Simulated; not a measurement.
Property card for two-dimensional Hf$_{2}$CF$_{2}$

Hf₂CF₂:
```
CELL_PARAMETERS angstrom
      3.27453     0.00000     0.00000
     -1.63726     2.83582     0.00000
      0.00000     0.00000    37.00000
ATOMIC_POSITIONS crystal
  F  0.33333 0.66667 0.43102
  Hf 0.66667 0.33333 0.46756
  C  0.00000 0.00000 0.50000
  Hf 0.33333 0.66667 0.53244
  F  0.66667 0.33333 0.56898
```
The layer is periodic in x and y and isolated along z.

Method: plane-wave PAW PBE. Lattice and atoms are relaxed at this level; other levels are named.

Structure:

| Quantity | Result |
|---|---|
| In-plane lattice | a = 3.275 Å |
| Distance between the outermost nuclei | 5.10 Å |

Electronic structure:

| Item | Result |
|---|---|
| Electronic character | metallic |
| Work function | 3.66 eV |
| Gap with spin–orbit coupling | none |

Phonons:

| Property | Value |
|---|---|
| Highest zone-centre frequency | 665 cm⁻¹ |
| Dynamical stability at Γ | no clearly imaginary mode |

Space group P-3m1 (M2XT2 MXene (fcc sites)-type). The layer was typed in or built on a layer type; whether it exists free-standing was not checked. The cell was relaxed with PBE under the symmetry of its start. No spin polarisation was allowed. As this level gives no gap, phonon frequencies hold no LO–TO term and depend on the k-mesh and smearing (Fermi–Dirac, 0.1 eV here). Scalar-relativistic: spin–orbit coupling is off unless named, which matters more the heavier the elements.

Potentials: the later of the program's two PAW sets.
